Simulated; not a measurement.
Nb₂NTe₂:
```yaml
crystal:
  lattice:
    - [3.42656, 0.00000, 0.00000]
    - [-1.71328, 2.96749, 0.00000]
    - [0.00000, 0.00000, 39.00000]
  atoms:
    - { symbol: Te, position: [0.33333, 0.66667, 0.42015] }
    - { symbol: Nb, position: [0.66667, 0.33333, 0.47309] }
    - { symbol: N, position: [0.00000, 0.00000, 0.50000] }
    - { symbol: Nb, position: [0.33333, 0.66667, 0.52691] }
    - { symbol: Te, position: [0.66667, 0.33333, 0.57985] }
```
The layer is periodic in x and y and isolated along z.

Relaxed with PBE.

All from DFT-PBE with PAW potentials, unless another level is named. Give the electronic character.

metallic.

Predict the work function.

4.12 eV.

Give the gap with spin–orbit coupling.

none.

Space group P-3m1 (M2XT2 MXene (fcc sites)-type). The layer was typed in or built on a layer type; whether it exists free-standing was not checked. Symmetry was held in the PBE relaxation; whether a distortion lowers the energy is not shown. The workflow began spin-polarised and lost its moments. Spin–orbit coupling is left out wherever it is not named.

Potentials: the later of the program's two PAW sets.
